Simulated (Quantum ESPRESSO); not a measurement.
Band energies of PbSe monolayer

```xyz
4
Lattice="4.3255 0.0000 0.0000 0.0000 4.3180 0.0000 0.0000 0.0000 15.9000" Properties=species:S:1:pos:R:3 pbc="T T T"
Se     0.0000     0.0000    -1.4257
Se     2.1628     2.1590     1.4257
Pb     0.0000     0.0000     1.3670
Pb     2.1628     2.1590    -1.3670
```

PBEsol (Quantum ESPRESSO, PseudoDojo norm-conserving, 86 Ry, without SOC); path ΓXSYΓS; energies in eV from the valence-band maximum.

| k (1/Å) | point | band 26 | band 27 | band 28 | band 29 | band 30 | band 31 | band 32 | band 33 |
|---|---|---|---|---|---|---|---|---|---|
| 0.00 | Γ | -2.78 | -2.76 | -1.71 | -1.70 | -0.71 | 1.89 | 4.21 | 4.60 |
| 0.24 |  | -2.53 | -2.42 | -1.51 | -1.25 | -0.78 | 1.87 | 3.43 | 3.97 |
| 0.61 |  | -1.79 | -1.51 | -1.04 | -0.74 | 0.00 | 1.16 | 1.86 | 2.23 |
| 0.73 | X | -2.10 | -1.19 | -1.19 | -0.27 | -0.27 | 1.35 | 1.35 | 2.27 |
| 0.97 |  | -2.57 | -2.01 | -2.01 | -1.04 | -1.04 | 2.23 | 2.23 | 3.13 |
| 1.33 |  | -4.36 | -3.05 | -3.05 | -1.70 | -1.70 | 3.43 | 3.43 | 4.96 |
| 1.45 | S | -4.51 | -3.20 | -3.20 | -1.69 | -1.69 | 3.53 | 3.53 | 4.85 |
| 1.66 |  | -4.07 | -2.79 | -2.79 | -1.72 | -1.72 | 3.26 | 3.26 | 4.90 |
| 1.97 |  | -2.36 | -1.98 | -1.98 | -0.84 | -0.84 | 1.98 | 1.98 | 3.03 |
| 2.18 | Y | -2.10 | -1.20 | -1.20 | -0.28 | -0.28 | 1.34 | 1.34 | 2.25 |
| 2.29 |  | -1.83 | -1.47 | -1.06 | -0.69 | -0.01 | 1.12 | 1.78 | 2.19 |
| 2.60 |  | -2.40 | -2.22 | -1.42 | -1.00 | -0.84 | 1.87 | 2.89 | 3.53 |
| 2.91 | Γ | -2.78 | -2.76 | -1.71 | -1.70 | -0.71 | 1.89 | 4.21 | 4.60 |
| 3.16 |  | -3.09 | -1.96 | -1.86 | -0.84 | -0.76 | 1.88 | 2.86 | 3.88 |
| 3.42 |  | -2.71 | -2.52 | -1.34 | -1.14 | -0.32 | 1.74 | 2.46 | 2.52 |
| 3.68 |  | -3.46 | -3.01 | -2.26 | -1.97 | -1.45 | 2.90 | 3.47 | 4.20 |
| 3.94 | S | -4.51 | -3.20 | -3.20 | -1.69 | -1.69 | 3.53 | 3.53 | 4.85 |

The PBEsol gap is 1.12 eV and nearly direct: the edges lie at 83 % of the way from Γ to X and 14 % of the way from Y to Γ, the smallest direct gap within 0.02 eV of it. Another valence extremum on the path lies within 0.02 eV, too close to call. The valence-band maximum lies 4.40 eV below the vacuum level.

Spin-orbit coupling is left out; with 6p states at a band edge it can lower the gap by many tenths of an eV, most of a small gap.

Geometry relaxed with PBEsol.

This is a model layer cut from the bulk structure; whether it is stable on its own was not checked.

Letters of k points follow the standard setting of the lattice, whose axes may be ordered differently from the printed cell.
